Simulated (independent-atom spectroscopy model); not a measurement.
## Data sheet for YbPO₄ from an independent-atom model

Density 6.452 g/cm³ (from a cell in the Crystallography Open Database); formula mass 268 g/mol; mass fractions Yb 64.6 %, P 11.6 %, O 23.9 %.

**X-ray optical constants.** With n = 1 − δ + iβ, δ and β are computed by summing Henke factors over the formula unit; they are rough near edges. The attenuation length counts photoabsorption alone, and no critical angle is given where β exceeds 0.3 δ.

```
hν (eV)          δ          β  attenuation length (μm)  critical angle (°)
   65.2  7.754e-02  5.999e-02                   0.0252                   –
  91.84  4.255e-02  2.725e-02                   0.0394                   –
    168  1.495e-02  1.164e-02                   0.0505                   –
  929.7  1.017e-03  2.780e-04                    0.382                2.58
 1253.6  5.459e-04  1.045e-04                    0.753                1.89
 1486.7  3.286e-04  5.948e-05                     1.12                1.47
 2984.3  1.250e-04  2.740e-05                     1.21               0.906
 6403.8  2.748e-05  1.859e-06                     8.29               0.425
  23200  2.171e-06  6.781e-08                     62.7               0.119
```

The total electron density is 1.70 per Å³.

**X-ray fluorescence.** Simulated primary fluorescence of a thick homogeneous sample (Sherman equation, xraylib cascade cross sections); no secondary enhancement or detector response. Only a fixed set of main lines is modelled (Kα, Kβ; from Sc Lℓ, Lη, Lα, Lβ1-4,6,15, Lγ1-3; from Gd Mα and Mβ, which are rough), and Siegbahn partners within 80 eV are merged at their weighted mean. Lines under 1 keV or 0.3 % are left out.

Conditions: 15 keV photons, incidence 45°, take-off 45° from the surface.

| energy (keV) | assignment | relative intensity | depth (μm) |
| --- | --- | --- | --- |
| 1.522 | Yb Mα1,2 | 2.5 | 0.81 |
| 1.570 | Yb Mβ | 0.34 | 0.39 |
| 6.545 | Yb Lℓ | 3.6 | 4.3 |
| 7.411 | Yb Lα1,2 | 100.0 | 5.3 |
| 7.580 | Yb Lη | 1.7 | 5.5 |
| 8.313 | Yb Lβ4 | 11.7 | 6.3 |
| 8.402 | Yb Lβ1 | 72.0 | 6.4 |
| 8.456 | Yb Lβ6 | 1.3 | 6.5 |
| 8.537 | Yb Lβ3 | 16.0 | 6.5 |
| 8.757 | Yb Lβ2,15 | 21.7 | 6.8 |
| 9.780 | Yb Lγ1 | 9.5 | 4.8 |
| 10.121 | Yb Lγ2,3 | 4.3 | 4.1 |

The depth is the 1/e sampling depth of each line in this geometry.

**Electron mean free paths.** Computed with TPP-2M (inelastic) and free-atom Dirac partial waves (elastic, transport); the effective attenuation length for overlayers is L = λ(1 − 0.738 ω) with albedo ω = λ/(λ + λ_tr). The TPP-2M gap parameter is set to 0, which shortens the paths if the solid is an insulator. Both formulas are extrapolated above 2 keV.

TPP-2M valence count per formula unit: 37; free-electron plasmon energy 27.2 eV.

| energy (eV) | inelastic λ (nm) | elastic (nm) | transport (nm) | albedo | attenuation length (nm) |
| --- | --- | --- | --- | --- | --- |
| 300 | 0.778 | 0.520 | 2.06 | 0.274 | 0.621 |
| 700 | 1.37 | 0.860 | 4.44 | 0.236 | 1.13 |
| 1000 | 1.78 | 1.07 | 6.50 | 0.215 | 1.50 |
| 1200 | 2.04 | 1.21 | 8.07 | 0.202 | 1.74 |
| 1900 | 2.92 | 1.63 | 14.1 | 0.171 | 2.55 |
| 7670 | 9.15 | 4.30 | 99.6 | 0.084 | 8.58 |
| 8000 | 9.48 | 4.43 | 106 | 0.082 | 8.91 |
| 10000 | 11.4 | 5.18 | 147 | 0.072 | 10.8 |
